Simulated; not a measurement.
TiSi:
```
CELL_PARAMETERS angstrom
      3.07849     0.00000     0.00000
      0.00000     3.07849     0.00000
      0.00000     0.00000     3.07849
ATOMIC_POSITIONS crystal
  Ti 0.00000 0.00000 0.00000
  Si 0.50000 0.50000 0.50000
```

Relaxed with PBEsol. Special points in fractions of this cell's reciprocal vectors: Γ (0.000, 0.000, 0.000); X (0.000, 0.500, 0.000); M (0.500, 0.500, 0.000); R (0.500, 0.500, 0.500).

Problem. List the band energies nearest the Fermi level at these points for the unnamed program at the PBEsol level (PAW).

Solution. In eV from the Fermi level; about four levels below and three above (degenerate sets whole), none deeper than 8.9 eV; points with the same levels are listed once.

```
k                    below           above
-  -----------------------  --------------
Γ              -1.64 -1.64  2.10 2.10 2.10
X  -6.35 -0.53 -0.38 -0.38  2.38 3.37 6.06
M  -7.52 -3.48 -3.48 -1.58  0.77 0.77 3.26
R  -4.39 -4.39 -4.39 -3.41  2.99 2.99 2.99
```

Space group Pm-3m (CsCl type). A made-up cell: these elements were put on the sites of a structure type; neither database checked (COD, Materials Project) lists it. COD files the formula under space group No. 25. Whether it is the stable phase at ambient conditions was not checked. The PBEsol relaxation kept the symmetry of its start. At this level the phase is mechanically unstable. The run is not spin-polarised.

Potentials: the earlier of the program's two PAW sets. The files were generated under PBE; for other functionals the program regenerates the frozen cores, and for LDA and PBEsol the local potential too.
